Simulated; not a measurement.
Relaxed-ion elastic tensor of MgTe (NiAs type, P6_3/mmc) in GPa (Voigt order), the unnamed program at the PBEsol level (PAW); density 4.89 g/cm³, 25.77 Å³ per atom.

```
81.7  37.9  28.5   0.0   0.0   0.0
37.9  81.7  28.5   0.0   0.0   0.0
28.5  28.5  96.2   0.0   0.0   0.0
 0.0   0.0   0.0  20.7   0.0   0.0
 0.0   0.0   0.0   0.0  20.7   0.0
 0.0   0.0   0.0   0.0   0.0  21.9
```

### Question
Is the crystal mechanically stable?

### Answer
Yes: the smallest eigenvalue of C is 20.7 GPa.

### Question
Work out the Voigt, Reuss and Hill averages.

### Answer
K_V = 49.9, K_R = 49.9, K_H = 49.9; G_V = 23.6, G_R = 22.9, G_H = 23.3 GPa.

### Question
Give Young's modulus, Poisson's ratio, Pugh's ratio and the universal anisotropy index.

### Answer
E = 9KG/(3K + G) = 60.4 GPa; ν = 0.30; K/G = 2.15 (ductile by the Pugh limit of 1.75); A_U = 5G_V/G_R + K_V/K_R − 6 = 0.16.

### Question
Estimate the sound speeds and the Debye temperature.

### Answer
v_l = √((K + 4G/3)/ρ) = 4070 m/s, v_t = √(G/ρ) = 2180 m/s, mean 2430 m/s; Θ = (h/k)(3n/4πV)^(1/3) v_m = 245 K.

### Question
How much does each axis shrink under pressure?

### Answer
Linear compressibilities β_i = Σ_j S_ij (j = 1 to 3): x 6.9, y 6.9, z 6.3 per TPa.

The first step of the workflow began from a Materials Project structure, measured or hypothetical; the Crystallography Open Database copy checked does not list it. COD files the formula under space group No. 186. Whether it is the stable phase at ambient conditions was not checked. The PBEsol relaxation kept the symmetry of its start; its stability against distortions is not shown here. Spin–orbit coupling is left out wherever it is not named.

Potentials: the later of the program's two PAW sets.
